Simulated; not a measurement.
**From formation energies to a reaction energy: Hg2HBr**

The calculation used an electronic-structure code, DFT PBE, scalar-relativistic, plane waves, PAW. Settings: cutoff 420 eV, Γ-centred meshes spaced at most about 0.3 Å⁻¹, and about 0.25 Å⁻¹ or finer for metals (2π included), Gaussian smearing. No spin polarisation.

Formation energies are uncorrected and refer to the elements' standard structures at the same level (H₂ as a molecule). The references include crystalline Br and crystalline Hg.

Temperature and zero-point effects are left out. Weakly bound directions are ill-defined at this level, which has no dispersion term (Hg2HBr R3m, HgBr I4/mmm). These runs have no spin–orbit coupling, which can matter for Hg. The reference form of Br is held partly by dispersion forces, which this level lacks. With hydrogen, zero-point motion can shift formation energies by some tens of meV/atom.

A trial structure of Hg2HBr (reached from: close-packed anion layers stacked AB, repeated with a shift to B; relaxed: space group R3m (No. 160), a = 3.711 Å, c = 22.944 Å) has a formation energy of 0.179 eV/atom. At its composition the lowest mixture among the elements and 3 reference phases computed alike (others may be missing) consists of these:

```json
{"phase": "Hg (solid)", "source": "element", "ΔE_f (eV/atom)": "-0.019"}
{"phase": "H2 (gas)", "source": "element", "ΔE_f (eV/atom)": "0.000"}
{"phase": "HgBr (I4/mmm)", "source": "Materials Project", "ΔE_f (eV/atom)": "-0.439"}
```

The lowest database cell of Hg (-0.019) lies slightly below the reference, hence the non-zero entry.

Problem. Write the balanced decomposition and find its energy per atom, per formula unit and per mole of formula units.

Solution. Balancing Hg, H and Br gives 2 Hg2HBr → 2 Hg + H2 + 2 HgBr. The left side holds 8 atoms, and the products take 2/8 (Hg), 2/8 (H2) and 4/8 (HgBr) of them. The mixture therefore lies at 2/8 × (-0.019) + 2/8 × (0.000) + 4/8 × (-0.439) = -0.224 eV/atom. The reaction energy is -0.224 − (0.179) = -0.403 eV/atom. Times 4 atoms that is -1.612 eV per Hg2HBr, and times 96.485 it is -156 kJ per mole of Hg2HBr. Decomposition is downhill, so the trial structure is unstable against this mixture. Entropy of the gas would favour the products further at finite temperature.
